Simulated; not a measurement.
Zn2InGaO5:
```cif
data_Ga2In2O10Zn4
_chemical_formula_sum 'Zn4 In2 Ga2 O10'
_space_group_name_H-M_alt 'P63/mmc'
_space_group_IT_number 194
_space_group_name_Hall '-P 6c 2c'
_cell_length_a 3.29969
_cell_length_b 3.29969
_cell_length_c 22.37348
_cell_angle_alpha 90.000
_cell_angle_beta 90.000
_cell_angle_gamma 120.000
loop_
_atom_site_label
_atom_site_type_symbol
_atom_site_symmetry_multiplicity
_atom_site_Wyckoff_symbol
_atom_site_fract_x
_atom_site_fract_y
_atom_site_fract_z
_atom_site_occupancy
Zn1 Zn 4 f 0.66667 0.33333 0.13567 1
In1 In 2 a 0.00000 0.00000 0.00000 1
Ga1 Ga 2 b 0.00000 0.00000 0.25000 1
O1 O 4 f 0.66667 0.33333 0.04819 1
O2 O 4 e 0.00000 0.00000 0.16229 1
O3 O 2 d 0.66667 0.33333 0.25000 1
```

Relaxed at zero pressure with plane-wave PAW r²SCAN.

Task: The volume is raised by 9 % and shape and atoms relax at that volume. What pressure results, and how do the axes share the change?

Result: -12.3 GPa; a 3.0 %, b 3.0 %, c 2.8 %; the energy rises by 44 meV/atom.

Task: The gap sampled on the k-mesh is 1.82 eV before. And after?

Result: 1.53 eV.

Task: Give the new structure.

Result: 
Space group P6₃/mmc (No. 194); a = b = 3.3976 Å, c = 23.0012 Å, α = β = 90.00°, γ = 120.00°

```
atom  site  symmetry       x       y       z
----  ----  --------  ------  ------  ------
Zn      4f       3m.  0.6667  0.3333  0.1359
In      2a      -3m.  0.0000  0.0000  0.0000
Ga      2b      -6m2  0.0000  0.0000  0.2500
O       4f       3m.  0.6667  0.3333  0.0477
O       4e       3m.  0.0000  0.0000  0.1629
O       2d      -6m2  0.6667  0.3333  0.2500
```

The phase is kept; no other phase was compared at this pressure.

Space group P6_3/mmc. The workflow started from a Materials Project entry (that database holds measured and hypothetical structures alike); the Crystallography Open Database copy checked does not list it. Its standing as an ambient phase is unchecked. The r²SCAN relaxation kept the symmetry of its start; its stability against distortions is not shown here. Spin–orbit coupling is left out wherever it is not named.

Potentials: the later of the program's two PAW sets.
